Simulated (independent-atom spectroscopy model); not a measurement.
Simulated without chemical shifts from Dirac-Slater cross sections, dipole angular factors and TPP-2M paths; analyser transmission is flat. The TPP-2M gap parameter is set to 0, which shortens the paths if the solid is an insulator. Listed are full shells bound by more than 14 eV, with kinetic energy above 150 eV and area above 1 % of the strongest (a doublet is listed only if both partners pass the cuts on binding and kinetic energy, and then whole if its stronger partner passes 1 %); Auger lines and the 2s levels of N, O and F are left out, and shallow levels are bands in real solids. Conditions: photon energy 1253.6 eV, 60° between source and analyser; density 5.999 g/cm³.

Task: Every element of the compound shows at least one peak. Which elements are present, and in what ratio?

```
binding energy (eV)  relative intensity
               22.0                10.6
               32.0                 3.7
               66.2                21.9
               68.0                11.3
               99.2                26.5
               99.8                13.5
              110.8                12.2
              127.7                77.8
              133.0                53.4
              149.7                40.6
              257.0                43.1
              284.0                19.1
              360.0                15.9
              852.7               100.0
              870.0                49.9
             1008.6                23.7
```

In this model the signal per atom, relative to the largest, is 0.778 for the peak at 127.7, 1.00 for the peak at 852.7, 0.135 for the peak at 149.7.

Result: EuSi₃Ni. Assignments: 22.0 Eu 5p, 32.0 Eu 5s, 66.2 Ni 3p3/2, 68.0 Ni 3p1/2, 99.2 Si 2p3/2, 99.8 Si 2p1/2, 110.8 Ni 3s, 127.7 Eu 4d5/2, 133.0 Eu 4d3/2, 149.7 Si 2s, 257.0 Eu 4p3/2, 284.0 Eu 4p1/2, 360.0 Eu 4s, 852.7 Ni 2p3/2, 870.0 Ni 2p1/2, 1008.6 Ni 2s. Intensity over signal per atom gives Eu 77.8/0.778 ≈ 100, Ni 100.0/1.00 ≈ 100, Si 40.6/0.135 ≈ 300, in the ratio 1 : 1 : 3.
